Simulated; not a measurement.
**How far is this Mg3SnO4 from the hull?**

The calculation used an electronic-structure code, DFT PBE, scalar-relativistic, plane waves, PAW. All cells share a 420 eV cutoff and Γ-centred k meshes spaced about 0.3 Å⁻¹ or finer (0.25 for metals, 2π included). No spin polarisation.

The zero of energy is the elements' standard structures at the same level (O₂ as a molecule); no fitted shifts are applied. The references include grey tin.

These are static total energies at zero pressure. Weakly bound directions are ill-defined at this level, which has no dispersion term (Mg3SnO4 P4/nmm, SnO P4/nmm).

The competitors are the elements and 15 reference phases of this chemical system (from databases or known types, among them Mg15Sn, Mg2Sn, Mg2SnO4, Mg3Sn, Mg9Sn5, MgO, MgO2, MgSn), relaxed at the same level; other known phases may be missing.

The candidate was reached from: a cell proposed by chemical analogy.

```cif
data_structure
_symmetry_space_group_name_H-M 'P4/nmm:1'
_symmetry_Int_Tables_number 129
_cell_length_a 3.1045
_cell_length_b 3.1045
_cell_length_c 19.2661
_cell_angle_alpha 90.000
_cell_angle_beta 90.000
_cell_angle_gamma 90.000
_cell_volume 185.68
loop_
_atom_site_label
_atom_site_type_symbol
_atom_site_symmetry_multiplicity
_atom_site_Wyckoff_symbol
_atom_site_fract_x
_atom_site_fract_y
_atom_site_fract_z
_atom_site_occupancy
Mg1 Mg 2 c 0.50000 0.00000 0.16261 1
Mg2 Mg 2 c 0.50000 0.00000 0.73037 1
Mg3 Mg 2 c 0.50000 0.00000 0.94596 1
Sn1 Sn 2 c 0.50000 0.00000 0.40950 1
O1 O 2 c 0.50000 0.00000 0.05417 1
O2 O 2 c 0.50000 0.00000 0.27222 1
O3 O 2 c 0.50000 0.00000 0.62632 1
O4 O 2 c 0.50000 0.00000 0.83791 1
```

Task: Into what would it decompose?

Result: Its formation energy is -2.212 eV/atom. The lowest competing mixture at this composition is this:

```tsv
phase	space group	source	share of atoms	ΔE_f (eV/atom)
MgO	Fm-3m (No. 225)	Materials Project	0.7500	-2.685
SnO	P4/nmm (No. 129)	COD	0.2500	-1.261
```

The mixture lies at -2.329 eV/atom, and the candidate lies 117 meV/atom above it. The candidate matches no cell in the subsets of the Crystallography Open Database and the Materials Project at hand. It is metastable at best. Phonons aren't part of this comparison.
